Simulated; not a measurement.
Stability checks on a candidate for Fe₃Co

The structure comes from a generated guess, relaxed at this level; another structure or a mixture of phases may lie lower.

Level of theory: DFT PBE, scalar-relativistic, plane waves, PAW. Plane waves to 420 eV, a 14×14×14 mesh through Γ for the 4-atom cell and 0.10 eV Gaussian smearing; collinear spin.

```
CELL_PARAMETERS angstrom
0.00000 2.84767 2.84767
2.84767 0.00000 2.84767
2.84767 2.84767 0.00000
ATOMIC_POSITIONS crystal
Fe 0.50000 0.50000 0.50000
Fe 0.25000 0.25000 0.25000
Fe 0.75000 0.75000 0.75000
Co 0.00000 0.00000 0.00000
```

Formation energies are uncorrected and refer to the elements' standard structures at the same level.

Problem. These tests were run: energy against the elements; phonons on a 2×2×2 q mesh. What do they show?

Solution.

```tsv
test	result
energy against the elements	−0.04 eV/atom
phonons on a 2×2×2 q mesh	no imaginary mode on the mesh
```

It fails none of these tests. Other phases of the system weren't compared here, so this isn't yet thermodynamic stability.

Another magnetic order may lie lower. The run for the phonons used a 14×14×14 k mesh and Gaussian smearing of 0.20 eV. The cell carries site moments Fe 2.4, 2.6 (×2); Co 1.8 μB.

Wall time of the runs, where recorded: PBE single point (4 atoms), 6.6 s; PBE cell relaxation (2 runs, 4 atoms), 63 to 69 s each; PBE phonon run, 39 min. They ran on 4 threads of AMD EPYC (Zen 3). This isn't a like-for-like benchmark. The hosts were shared with other jobs. The program was a development build.
